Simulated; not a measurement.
# LiNbSe$_{2}$: computed property card

LiNbSe₂:
```xyz
8
Lattice="3.4744 0.0000 0.0000 -1.7372 3.0089 0.0000 0.0000 0.0000 13.2456" Properties=species:S:1:pos:R:3 pbc="T T T"
Se     0.0000     2.0060     8.2690
Nb     0.0000     0.0000     9.9342
Se     0.0000     2.0060    11.5994
Li     0.0000     0.0000     0.0000
Se     1.7372     1.0030     1.6462
Nb     0.0000     0.0000     3.3114
Se     1.7372     1.0030     4.9766
Li     0.0000     0.0000     6.6228
```

Space group P6_3/mmc (No. 194); conventional cell a = 3.474 Å, b = 3.474 Å, c = 13.246 Å, α = 90.00°, β = 90.00°, γ = 120.00°.

Method: plane-wave PAW PBE+D3(BJ). Structure relaxed to zero pressure with the same functional. Other levels are named where they apply.

### Cell and energy

| Quantity | Value |
|---|---|
| Volume per atom | 17.31 Å³ |
| Density | 6.18 g/cm³ |
| Formation energy from the elements (no fitted shifts) | -1.15 eV/atom |

### Electronic structure

| Property | Result |
|---|---|
| Band gap | 0.61 eV (indirect) |
| Valence-band maximum | at Γ |
| Conduction-band minimum | on the K–Γ line, 45 % of the way from K (6 equivalent valleys) |
| Smallest direct gap on the standard path | 1.46 eV |
| Electron effective mass | 0.40, 0.52, 0.64 mₑ (principal values) |
| Electron effective mass with spin–orbit coupling | 0.40, 0.52, 0.63 mₑ (principal values) |
| Hole effective mass | 0.61, 0.61, 0.78 mₑ (principal values) |
| Hole effective mass with spin–orbit coupling | 0.60, 0.60, 0.77 mₑ (principal values) |
| Gap with spin–orbit coupling | 0.60 eV |

### Mechanics

| Item | Result |
|---|---|
| Bulk modulus (Birch–Murnaghan fit) | 77.4 GPa |
| Pressure derivative B′ | 4.7 |
| Elastic constants (relaxed ions, GPa) | C11 = 167, C12 = 43.8, C13 = 42.8, C33 = 121, C44 = 57.3 |
| Mechanical stability | stable (all eigenvalues of C positive) |
| Hill bulk and shear moduli | 78.4 and 56.5 GPa |
| Young's modulus | 137 GPa |
| Poisson's ratio | 0.21 |
| Debye temperature from the elastic constants | 384 K |

### Dielectric response

| Item | Value |
|---|---|
| Electronic dielectric constant ε∞ (DFPT) | 15.9 (xx = yy), 8.73 (zz) |
| Static dielectric constant ε0 (ions relaxed, cell fixed) | 17.5 (xx = yy), 13.1 (zz) |
| Born charges (a third of the trace) | Se -0.44, Nb -0.54, Li +1.42 e |

### Phonons

| Item | Result |
|---|---|
| Highest zone-centre frequency (without LO–TO term) | 419 cm⁻¹ |
| Zone-centre stability | no imaginary mode at Γ |

### Charges

| Item | Value |
|---|---|
| Bader charges | Se -1.05, Nb +1.24, Li +0.87 e |

A made-up cell: these elements were put on the sites of a structure type; the Crystallography Open Database copy checked does not list it. Its standing as an ambient phase is unchecked. The PBE+D3(BJ) relaxation kept the symmetry of its start. The run is not spin-polarised. The references are the lowest solids computed at this level, not always the standard phases. Spin–orbit coupling is left out wherever it is not named.

Potentials: the later of the program's two PAW sets.
